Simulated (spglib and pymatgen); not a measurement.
**ZnS structure problem**

A powder of ZnS is trigonal.

Simulated powder pattern, Cu Kα, λ = 1.54184 Å (kinematic, ideal powder, no thermal factors, no anomalous dispersion; the 18 strongest lines at most, above 1 %, up to 2θ = 90°):

```json
[
 {"2θ (°)": "27.02", "I/Imax (%)": "14"},
 {"2θ (°)": "27.77", "I/Imax (%)": "26"},
 {"2θ (°)": "28.19", "I/Imax (%)": "92"},
 {"2θ (°)": "28.66", "I/Imax (%)": "83"},
 {"2θ (°)": "28.69", "I/Imax (%)": "28"},
 {"2θ (°)": "29.27", "I/Imax (%)": "21"},
 {"2θ (°)": "29.93", "I/Imax (%)": "16"},
 {"2θ (°)": "30.66", "I/Imax (%)": "47"},
 {"2θ (°)": "34.21", "I/Imax (%)": "12"},
 {"2θ (°)": "46.31", "I/Imax (%)": "32"},
 {"2θ (°)": "47.70", "I/Imax (%)": "11"},
 {"2θ (°)": "47.73", "I/Imax (%)": "100"},
 {"2θ (°)": "49.12", "I/Imax (%)": "9.9"},
 {"2θ (°)": "52.04", "I/Imax (%)": "33"},
 {"2θ (°)": "56.36", "I/Imax (%)": "12"},
 {"2θ (°)": "56.63", "I/Imax (%)": "67"},
 {"2θ (°)": "73.28", "I/Imax (%)": "11"},
 {"2θ (°)": "88.98", "I/Imax (%)": "16"}
]
```

### Question
Index the lines and give the lattice centring and cell parameters.

### Answer
Centring P, a = b = 3.811 Å, c = 56.057 Å, α = β = 90.00°, γ = 120.00°. Lines: 27.02° (1 0 -1 0), 27.77° (1 0 -1 4)+(0 1 -1 4), 28.19° (0 1 -1 5)+(1 0 -1 5), 28.66° (0 0 0 18), 28.69° (0 1 -1 6), 29.27° (0 1 -1 7)+(1 0 -1 7), 29.93° (0 1 -1 8)+(1 0 -1 8), 30.66° (1 0 -1 9)+(0 1 -1 9), 34.21° (1 0 -1 13)+(0 1 -1 13), 46.31° (0 1 -1 23)+(1 0 -1 23), 47.70° (0 1 -1 24), 47.73° (1 1 -2 0), 49.12° (0 1 -1 25)+(1 0 -1 25), 52.04° (1 0 -1 27)+(0 1 -1 27), 56.36° (2 0 -2 5)+(0 2 -2 5), 56.63° (1 1 -2 18), 73.28° (0 2 -2 27)+(2 0 -2 27), 88.98° (3 0 -3 0). The structure behind the pattern has space group P3m1 (No. 156); the lines alone need not fix it.

The structure is the DFT-relaxed one (GGA, GGA+U or r2SCAN) of Materials Project entry mp-556989. (spglib and pymatgen; tolerance 0.01 Å.)
